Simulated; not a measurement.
WP4Si2:
```yaml
crystal:
  lattice:
    - [3.45633, 0.00000, 0.00000]
    - [-1.72817, 2.99327, 0.00000]
    - [0.00000, 0.00000, 45.00000]
  atoms:
    - { symbol: P, position: [0.33333, 0.66667, 0.39692] }
    - { symbol: Si, position: [0.66667, 0.33333, 0.41920] }
    - { symbol: P, position: [0.66667, 0.33333, 0.46864] }
    - { symbol: W, position: [0.00000, 0.00000, 0.50000] }
    - { symbol: P, position: [0.66667, 0.33333, 0.53136] }
    - { symbol: Si, position: [0.66667, 0.33333, 0.58080] }
    - { symbol: P, position: [0.33333, 0.66667, 0.60308] }
```
The layer is periodic in x and y and isolated along z.

Relaxed with r²SCAN+D4. DFT-r²SCAN+D4 with PAW potentials gives a gap of 0.58 eV.

What gap does HSE06 give on the same cell (PAW)?

0.80 eV, 0.21 eV more. The hybrid was solved on a coarser mesh and at special points; its gap is the smallest among all of these.

```csv
k,v1 r²SCAN+D4,c1 r²SCAN+D4,v1 HSE06,c1 HSE06
Γ,-0.43,2.66,…,…
M,-1.27,1.32,…,…
K,0.00,0.58,0.00,0.80
```

Top valence (v1) and lowest conduction level (c1) in eV from each method's valence maximum (which need not be a listed point): supply the withheld HSE06 values.


- Γ, v1 HSE06: -0.53
- Γ, c1 HSE06: 3.13
- M, v1 HSE06: -1.42
- M, c1 HSE06: 1.61

Cost on shared cores: the r²SCAN+D4 run (SCF on a 12×12×1 mesh, then bands and DOS) roughly 6 core-minutes, the HSE06 run (SCF on 6×6×1, then a few points) roughly 18 core-minutes; the tasks are unlike.

Space group P-6m2 (MA2Z4 (prismatic core, outer Z over the empty site)-type). The layer was typed in or built on a layer type; whether it exists free-standing was not checked. The r²SCAN+D4 relaxation kept the symmetry of its start; its stability against distortions is not shown here. No spin polarisation was allowed. Spin–orbit coupling is left out wherever it is not named.

Potentials: the later of the program's two PAW sets.
